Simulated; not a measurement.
HgBr:
```cif
data_Br4Hg4
_chemical_formula_sum 'Hg4 Br4'
_space_group_name_H-M_alt 'I4/mmm'
_space_group_IT_number 139
_space_group_name_Hall '-I 4 2'
_cell_length_a 4.96237
_cell_length_b 4.96237
_cell_length_c 11.31311
_cell_angle_alpha 90.000
_cell_angle_beta 90.000
_cell_angle_gamma 90.000
loop_
_atom_site_label
_atom_site_type_symbol
_atom_site_symmetry_multiplicity
_atom_site_Wyckoff_symbol
_atom_site_fract_x
_atom_site_fract_y
_atom_site_fract_z
_atom_site_occupancy
Hg1 Hg 4 e 0.00000 0.00000 0.11549 1
Br1 Br 4 e 0.00000 0.00000 0.34203 1
```
(The calculation used a cell of 4 atoms; values per cell refer to that cell.)

Relaxed at zero pressure with PBE in a plane-wave PAW code.

**Question.** The volume is raised by 3 % and shape and atoms relax at that volume. What pressure results, and how do the axes share the change?

**Answer.** -0.2 GPa; a 1.5 %, b 1.5 %, c 0.1 %; the energy rises by 1 meV/atom.

**Question.** Give the new structure.

**Answer.** 
Space group I4/mmm (No. 139); a = b = 5.0346 Å, c = 11.3207 Å, α = β = γ = 90.00°

```tsv
atom	site	symmetry	x	y	z
Hg	4e	4mm	0.0000	0.0000	0.1154
Br	4e	4mm	0.0000	0.0000	0.3412
```

The phase is kept; no other phase was compared at this pressure.

The workflow started from an entry of the Crystallography Open Database (COD). Its standing as an ambient phase is unchecked. Symmetry was held in the PBE relaxation; its stability against distortions is not shown here. The volume lies over 15 % above that of the usual cell of this phase: another minimum, or an error of the functional. A crystal of weakly bound molecules computed without a dispersion correction: the cell and the soft elastic constants depend strongly on that. Scalar-relativistic: spin–orbit coupling is off unless named, which matters more the heavier the elements.

Potentials: the later of the program's two PAW sets.
